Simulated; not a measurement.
**BBr: course of a relaxation**

Method: DFT PBE, scalar-relativistic, plane waves, PAW. Run with 420 eV cutoff, 8×8×8 k-mesh, Gaussian smearing of 0.02 eV, no spin polarisation.

What was changed in TlF: F → Br, Tl → B on all its sites, cell and atoms relaxed.

Input:

```yaml
crystal:
  lattice:
    - [0.0, 2.8619694579, 2.8619694579]
    - [2.8619694579, 0.0, 2.8619694579]
    - [2.8619694579, 2.8619694579, 0.0]
  atoms:
    - { symbol: B, position: [0.0, 0.0, 0.0] }
    - { symbol: Br, position: [0.5, 0.5, 0.5] }
basis:
  ecutwfc: 420
kpoints:
  mp_grid: { grid: [8, 8, 8] }
hamiltonian:
  xc: pbe
scf:
  occupations: { method: gaussian, width: 0.02 }
output:
  forces: true
  stress: true
  eigenvalues: true
relax:
  adjacent_minimum: "off"
  f_tol: 0.01
  max_steps: 60
  cell: { stress_tol: 0.1 }
```

F is the free energy. Steps run on the plane waves of an earlier cell, but the last one, and at times one on the way, on a freshly chosen basis, so a repeated geometry can differ a little in energy.

Steps:

```csv
step,F − F(1) (eV),largest force component (eV/Å),V (Å³/atom),P (GPa)
1,0.0000,0.000,23.442,-4.25
2,-0.1292,0.000,20.178,-1.72
3,-0.1484,0.000,18.430,0.35
4,-0.1487,0.000,18.702,-0.09
5,-0.1476,0.000,18.702,-0.11
6,-0.1477,0.000,18.636,0.00
7,-0.1476,0.000,18.636,0.00
```

Relaxed structure:

```
CELL_PARAMETERS angstrom
0.00000 2.65126 2.65126
2.65126 0.00000 2.65126
2.65126 2.65126 0.00000
ATOMIC_POSITIONS crystal
B 0.00000 0.00000 0.00000
Br 0.50000 0.50000 0.50000
```

It takes space group Fm-3m (No. 225, cubic). Conventional cell: a = 5.303 Å, b = 5.303 Å, c = 5.303 Å, α = 90.00°, β = 90.00°, γ = 90.00°. B (site symmetry m-3m) has 6 Br at 2.65 Å as nearest neighbours. Br (site symmetry m-3m) has 6 B at 2.65 Å as nearest neighbours.

The run converged. The run took roughly 7 core-seconds.